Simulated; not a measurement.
AgI (zinc blende, F-43m) at seven volumes, PBE (plane waves, PAW), scaled uniformly. One pressure is withheld.

```json
[
 {"V (Å³/atom)": "33.122", "P (GPa)": "3.16", "gap on the k-mesh (eV)": "1.34"},
 {"V (Å³/atom)": "34.214", "P (GPa)": "1.90", "gap on the k-mesh (eV)": "1.34"},
 {"V (Å³/atom)": "35.306", "P (GPa)": "0.86", "gap on the k-mesh (eV)": "1.34"},
 {"V (Å³/atom)": "36.398", "P (GPa)": "0.00", "gap on the k-mesh (eV)": "1.34"},
 {"V (Å³/atom)": "37.490", "P (GPa)": "-0.71", "gap on the k-mesh (eV)": "1.35"},
 {"V (Å³/atom)": "38.582", "P (GPa)": "?", "gap on the k-mesh (eV)": "1.35"},
 {"V (Å³/atom)": "39.674", "P (GPa)": "-1.78", "gap on the k-mesh (eV)": "1.35"}
]
```

**Question.** Fit the shown pressures and predict the withheld one.

**Answer.** P = (3/2)B₀(x^(7/2) − x^(5/2))[1 + (3/4)(B′ − 4)(x − 1)] with x = (V₀/V)^(2/3). Least squares on the six rows gives V₀ = 36.398 Å³/atom, B₀ = 26.0 GPa, B′ = 5.36. At V = 38.582, x = 0.9619 and P = -1.30 GPa. The run itself gave -1.30 GPa.

Symmetry was held in the PBE relaxation. No spin polarisation was allowed. Scalar-relativistic: spin–orbit coupling is off unless named, which matters more the heavier the elements.

Potentials: the later of the program's two PAW sets.
